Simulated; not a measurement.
Data:

CoPtRh:
```yaml
crystal:
  lattice:
    - [2.68774, 0.00000, 0.00000]
    - [-1.34387, 2.32765, 0.00000]
    - [0.00000, 0.00000, 6.54155]
  atoms:
    - { symbol: Co, position: [0.00000, 0.00000, 0.99351] }
    - { symbol: Pt, position: [0.33333, 0.66667, 0.32094] }
    - { symbol: Rh, position: [0.66667, 0.33333, 0.68556] }
```
The run is spin-polarised; directions of the spins, atom by atom: ↑ ↑ ↑.

This is the r²SCAN-relaxed structure.

Q: All from DFT-r²SCAN with PAW potentials, unless another level is named. Estimate the formation energy from the elements (no fitted shifts).

A: -0.034 eV/atom.

Q: What about the density of states at the Fermi level?

A: 0.71 states/eV per atom (mean over ±0.08 eV).

Space group P3m1. The start of the workflow was typed in or built on a structure type; neither database checked (COD, Materials Project) lists it. Its standing as an ambient phase is unchecked. The cell was relaxed with r²SCAN under the symmetry of its start; whether a distortion lowers the energy is not shown. Spin order of the final state: ferromagnetic, chosen from 3 collinear starts compared on coarse meshes (ties went to the first, and starts can fall back to one state), not a proven ground state. Other orbital occupations within this spin state were not tried. The references are the lowest solids computed at this level, not always the standard phases. Scalar-relativistic: spin–orbit coupling is off unless named, which matters more the heavier the elements.

Potentials: the later of the program's two PAW sets.
